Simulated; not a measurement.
## How far is this VTe₂Se₅ from the hull?

Computed with an electronic-structure code, DFT PBE, scalar-relativistic, plane waves, PAW. All cells share a 420 eV cutoff and Γ-centred k meshes spaced about 0.3 Å⁻¹ or finer (0.25 for metals, 2π included). Spin is collinear in cells that carry moments; the others ran without spin or lost their moments.

Energies over the elements count from the elements' standard structures at the same level, with no fitted energy shifts.

These are static total energies at zero pressure. Weakly bound directions are ill-defined at this level, which has no dispersion term (VTe2Se5 P-3m1, V2Se9 C2/c). These runs have no spin–orbit coupling, which can matter for Te. No Hubbard U is applied to the 3d shell of V. The reference forms of Se and Te are held partly by dispersion forces, which this level lacks. Another magnetic order may lie lower.

The competitors are the elements and 14 reference phases of this chemical system (from databases or known types, among them Te3Se, TeSe, TeSe2, V2Se9, V3Se4, V5Se4, V5Se8, VSe), relaxed at the same level; some compounds that the part of the Crystallography Open Database at hand lists aren't among them, so the margin is a lower bound.

The candidate was reached from: a cell proposed by chemical analogy.

```
V Te Se
1.0
     3.67668    0.00000    0.00000
    -1.83834    3.18410    0.00000
     0.00000    0.00000   16.89506
V Te Se
1 2 5
Direct
  0.00000 0.00000 0.00000
  0.33333 0.66667 0.37326
  0.66667 0.33333 0.62674
  0.66667 0.33333 0.91528
  0.33333 0.66667 0.08472
  0.00000 0.00000 0.50000
  0.66667 0.33333 0.26199
  0.33333 0.66667 0.73801
```

Question: Where does it stand against these competitors?

Answer: Not stable. Its formation energy is -0.074 eV/atom. The lowest competing mixture at this composition is this:

```
phase    space group             source  share of atoms  ΔE_f (eV/atom)
   Te              -            element          0.1875           0.000
 TeSe     P1 (No. 1)  Materials Project          0.1250          -0.010
V2Se9  C2/c (No. 15)  Materials Project          0.6875          -0.417
```

The mixture lies at -0.288 eV/atom, and the candidate lies at least 0.21 eV/atom above it. The candidate matches no cell in the subsets of the Crystallography Open Database and the Materials Project at hand. A phase this far over the hull is unlikely to be made. It carries parallel moments up to 1.3 μB.
